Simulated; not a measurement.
Input deck for the program, then the block of the output on the nuclei.

The cell is a Materials Project structure (computed, not necessarily an observed phase), atoms as given.

```yaml
crystal:
  lattice:
    - [6.468499, 0.0, 0.0]
    - [-0.190063, 6.774642, 0.0]
    - [-1.445074, -0.840448, 7.102598]
  atoms:
    - { symbol: K, position: [0.761576, 0.091397, 0.028888] }
    - { symbol: K, position: [0.238424, 0.908603, 0.971112] }
    - { symbol: K, position: [0.654087, 0.199186, 0.482712] }
    - { symbol: K, position: [0.345913, 0.800814, 0.517288] }
    - { symbol: K, position: [0.716829, 0.523223, 0.870036] }
    - { symbol: K, position: [0.283171, 0.476777, 0.129964] }
    - { symbol: Ge, position: [0.785822, 0.702254, 0.3032] }
    - { symbol: Ge, position: [0.214178, 0.297746, 0.6968] }
    - { symbol: H, position: [0.885759, 0.890458, 0.625041] }
    - { symbol: H, position: [0.114241, 0.109542, 0.374959] }
    - { symbol: H, position: [0.967905, 0.664473, 0.630736] }
    - { symbol: H, position: [0.032095, 0.335527, 0.369264] }
    - { symbol: "N", position: [0.840247, 0.743187, 0.576994] }
    - { symbol: "N", position: [0.159753, 0.256813, 0.423006] }
    - { symbol: O, position: [0.566383, 0.850212, 0.237291] }
    - { symbol: O, position: [0.433617, 0.149788, 0.762709] }
    - { symbol: O, position: [0.995895, 0.219557, 0.792269] }
    - { symbol: O, position: [0.004105, 0.780443, 0.207731] }
    - { symbol: O, position: [0.722634, 0.445305, 0.238941] }
    - { symbol: O, position: [0.277366, 0.554695, 0.761059] }
kpoints:
  mp_grid: { grid: [4, 4, 3] }
scf:
  occupations: { method: fermi_dirac, width: 0.02 }
hamiltonian:
  xc: r2scan
  pseudopotentials: { kind: paw }
output:
  forces: true
  stress: true
  populations: true
  efg:
    quadrupole_moments_barn: { K: 0.0603, Ge: -0.196, H: 0.00285783, "N": 0.02044, O: -0.02558 }
    contact_densities: true
  write_density: true
  write_potential: true
  elf: true
  volumetric_format: npy
```

```sh
dft run input.yaml --threads 1 --pin off --max-ram 2560MiB --backend cpu --events-out ev --progress --plain --runs-dir out
```

Of the output, the block on the nuclei alone is shown; the set-up, the SCF iterations, energies, forces and stress are cut. One atom of each set with nearly equal values is shown.

```
--- PAW observables at the nuclei: V_zz in 10²¹ V/m², potentials from the cell's mean, atoms counted from 1 ---
  atom   1  K  V_zz =    -2.567798   η = 0.6569   by run symmetry: allowed   C_q = -3.7440 MHz
            electrostatic potential = -2064.019905 V   contact ρ = 34723.407194 e/Å³
  atom   3  K  V_zz =    -2.599302   η = 0.7731   by run symmetry: allowed   C_q = -3.7899 MHz
            electrostatic potential = -2063.957898 V   contact ρ = 34723.524823 e/Å³
  atom   5  K  V_zz =    +1.898835   η = 0.2811   by run symmetry: allowed   C_q = +2.7686 MHz
            electrostatic potential = -2063.756985 V   contact ρ = 34723.491698 e/Å³
  atom   7  Ge V_zz =    +6.067597   η = 0.1967   by run symmetry: allowed   C_q = -28.7559 MHz
            electrostatic potential = -4318.560658 V   contact ρ = 210030.840794 e/Å³
  atom   9  H  V_zz =    +3.183439   η = 0.1322   by run symmetry: allowed   C_q = +0.2200 MHz
            electrostatic potential = -38.148744 V   contact ρ = 3.051092 e/Å³
  atom  11  H  V_zz =    +3.144293   η = 0.0984   by run symmetry: allowed   C_q = +0.2173 MHz
            electrostatic potential = -38.230777 V   contact ρ = 3.046540 e/Å³
  atom  13  N  V_zz =    -6.215433   η = 0.4493   by run symmetry: allowed   C_q = -3.0719 MHz
            electrostatic potential = -510.779874 V   contact ρ = 1409.675463 e/Å³
  atom  15  O  V_zz =    +8.982140   η = 0.1170   by run symmetry: allowed   C_q = -5.5556 MHz
            electrostatic potential = -620.750478 V   contact ρ = 2152.575790 e/Å³
  atom  17  O  V_zz =    +8.800163   η = 0.1306   by run symmetry: allowed   C_q = -5.4431 MHz
            electrostatic potential = -620.670317 V   contact ρ = 2152.913729 e/Å³
  atom  19  O  V_zz =    +9.093000   η = 0.1298   by run symmetry: allowed   C_q = -5.6242 MHz
            electrostatic potential = -620.706927 V   contact ρ = 2152.630704 e/Å³
```

The largest force is 0.6 eV/Å, so the atoms aren't at the calculated equilibrium and relaxing them would move these values.

A run of the calculation behind this (20 atoms in its input) needed 87 s (wall time) on one thread of Intel Xeon Platinum 8488C (Sapphire Rapids). The host was shared, so the time is rough. The program was a development build.
